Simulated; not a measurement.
The relaxed structure here is a generated cell of Lu2Ir2O7: the first start was made by placing the elements on the sites of a structure type, and the end was not matched to a known phase here, so it may be hypothetical.

A relaxed structure of Lu2Ir2O7. Space group Fd-3m (No. 227). Computed with r2SCAN (plane waves to 500 eV, PAW, scalar-relativistic).

```cif
data_Ir4Lu4O14
_chemical_formula_sum 'Lu4 Ir4 O14'
_space_group_name_H-M_alt 'P 1'
_space_group_IT_number 1
_cell_length_a 7.11796
_cell_length_b 7.11796
_cell_length_c 7.11796
_cell_angle_alpha 60.000
_cell_angle_beta 60.000
_cell_angle_gamma 60.000
loop_
_space_group_symop_operation_xyz
  'x, y, z'
loop_
_atom_site_label
_atom_site_type_symbol
_atom_site_fract_x
_atom_site_fract_y
_atom_site_fract_z
_atom_site_occupancy
Lu1 Lu 0.12500 0.12500 0.12500 1
Lu2 Lu 0.12500 0.12500 0.62500 1
Lu3 Lu 0.12500 0.62500 0.12500 1
Lu4 Lu 0.62500 0.12500 0.12500 1
Ir1 Ir 0.62500 0.62500 0.62500 1
Ir2 Ir 0.62500 0.62500 0.12500 1
Ir3 Ir 0.62500 0.12500 0.62500 1
Ir4 Ir 0.12500 0.62500 0.62500 1
O1 O 0.53519 0.96481 0.96481 1
O2 O 0.96481 0.53519 0.53519 1
O3 O 0.96481 0.53519 0.96481 1
O4 O 0.53519 0.96481 0.53519 1
O5 O 0.96481 0.96481 0.53519 1
O6 O 0.53519 0.53519 0.96481 1
O7 O 0.71481 0.28519 0.71481 1
O8 O 0.28519 0.71481 0.28519 1
O9 O 0.28519 0.71481 0.71481 1
O10 O 0.71481 0.28519 0.28519 1
O11 O 0.28519 0.28519 0.71481 1
O12 O 0.71481 0.71481 0.28519 1
O13 O 0.00000 0.00000 0.00000 1
O14 O 0.25000 0.25000 0.25000 1
```

```yaml
volume_per_atom: 11.59 Å³
density: 11.02 g/cm³
band_gap: "no gap: a half-metal at this level (one spin channel is gapped at the Fermi level)"
Density of states at the Fermi level: about 0.24 states/eV/atom (0.05 eV Fermi–Dirac broadening, 7×7×7 k-mesh)
magnetic_moment: net 0.18 μB/atom, ferromagnetic
shortest_distances: Ir–O 2.00 Å; Lu–O 2.18 Å; O–O 2.57 Å; Lu–Lu 3.56 Å
k-mesh: 7×7×7
```

Spin state reached: ferromagnetic (net 0.18 μB/atom); other spin orders were not run from this start. No Hubbard U is applied. Spin–orbit coupling is left out too; it is strong in the Ir 5d states and can change the magnetic order and open a gap, so the half-metal belongs to this level and spin order, not necessarily to the real material.

The run could not lose the symmetry of its start, so the end can be a saddle point.
